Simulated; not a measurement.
**SiH₈(NF₃)₂: a form to analyse**

```
CELL_PARAMETERS angstrom
      0.00000     4.04765     4.04765
      4.04765     0.00000     4.04765
      4.04765     4.04765     0.00000
ATOMIC_POSITIONS crystal
  Si 0.00000 0.00000 0.00000
  H  0.32260 0.03220 0.32260
  H  0.67740 0.96780 0.67740
  H  0.67740 0.67740 0.67740
  H  0.32260 0.32260 0.32260
  H  0.03220 0.32260 0.32260
  H  0.96780 0.67740 0.67740
  H  0.67740 0.67740 0.96780
  H  0.32260 0.32260 0.03220
  N  0.25000 0.25000 0.25000
  N  0.75000 0.75000 0.75000
  F  0.21010 0.78990 0.21010
  F  0.78990 0.21010 0.78990
  F  0.21010 0.78990 0.78990
  F  0.78990 0.21010 0.21010
  F  0.21010 0.21010 0.78990
  F  0.78990 0.78990 0.21010
```

Problem. Compute the reciprocal basis b1, b2, b3 (a_i·b_j = 2π δ_ij).

Solution. rows in 1/Å:
```
-0.7762   0.7762   0.7762
 0.7762  -0.7762   0.7762
 0.7762   0.7762  -0.7762
```

Zone volume 1.870 Å⁻³.

Problem. How many irreducible k-points remain of a Γ-centred 6×6×6 mesh, with time reversal?

Solution. 16 of 216.

Cell and atoms are relaxed ones (r2SCAN+D4, not spin-polarised). This is a model phase: the elements were set into a structure type, and it need not exist. (spglib and pymatgen; tolerance 0.01 Å.)
